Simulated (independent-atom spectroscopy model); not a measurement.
## ZnPd₂: microprobe k-ratios

Material: ZnPd₂, density 10.682 g/cm³ (from a DFT-relaxed cell). k-ratios are calculated against notional pure-element standards by Monte Carlo with 8000 tracks; absorption is included, secondary fluorescence is not, and H to Be give no line.

Input settings:

```yaml
task: "epma"
elements: ["Zn", "Pd"]
counts: [1, 2]
density: 10.682   # g/cm^3
beam_energy: 20.0   # keV
take_off_angle: 40   # deg
```

Beam 20 keV at normal incidence, take-off angle 40°.

```
 line  mass share (%)  k-ratio  k / mass fraction  escaping fraction  mean depth (nm)
Zn Kα            23.5    0.245               1.04               0.96              190
Pd Lα            76.5    0.720               0.94               0.78              250
```

Run: 0.65 s of CPU time on 1 thread of Intel(R) Xeon(R) Processor @ 2.60GHz (shared host), peak memory 0.87 GiB. The time includes the standards where they had not yet been cached.
